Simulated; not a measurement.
Starting cell, SnS$_{2}$ (CdI2 type):

```
CELL_PARAMETERS angstrom
      3.66087     0.00000     0.00000
     -1.83044     3.17041     0.00000
      0.00000     0.00000     5.96417
ATOMIC_POSITIONS crystal
  Sn 0.00000 0.00000 0.00000
  S  0.33333 0.66667 0.24555
  S  0.66667 0.33333 0.75445
```

Scan: atom 1 (Sn, nearest neighbour S at 2.571 Å; its periodic images, 3.7 Å or more away, move with it) is displaced towards the nearest neighbour, direction (0.712, 0.411, -0.570) in Cartesian axes, by s. The other atoms stay.

These are r2SCAN+rVV10 (plane waves to 500 eV, PAW, scalar-relativistic) values and carry that method's errors. k mesh 8×8×5 (Γ-centred), Fermi-Dirac smearing 0.05 eV. E stands for the smeared free energy. SnS2 was relaxed with its symmetry unable to fall. ΔE is measured from the undisplaced structure.

Successive frames, forces in eV/Å:

```
frame         ΔE (eV/cell)                F on Sn1                  F on S2                  F on S3
------------  ------------  ----------------------  -----------------------  -----------------------
s = -0.260 Å         0.385  (1.626, 0.939, -2.967)  (-1.425, -0.823, 1.888)  (-0.201, -0.116, 1.079)
s = -0.208 Å         0.238  (1.184, 0.684, -2.290)  (-0.976, -0.563, 1.396)  (-0.209, -0.121, 0.895)
s = -0.156 Å         0.131  (0.822, 0.475, -1.670)  (-0.623, -0.360, 0.972)  (-0.199, -0.115, 0.698)
s = -0.104 Å         0.057  (0.517, 0.298, -1.091)  (-0.352, -0.203, 0.605)  (-0.165, -0.095, 0.486)
```

Problem. What are the energy and the forces in the next frame, s = -0.052 Å?

Solution. ΔE (eV/cell) = 0.014.

| atom | Fx | Fy | Fz |
|---|---|---|---|
| Sn1 | 0.249 | 0.144 | -0.539 |
| S2 | -0.148 | -0.085 | 0.284 |
| S3 | -0.101 | -0.059 | 0.255 |

(For displaced atoms, the force is minus the slope of the energy, and its curvature is a force constant, which sets phonon frequencies.)
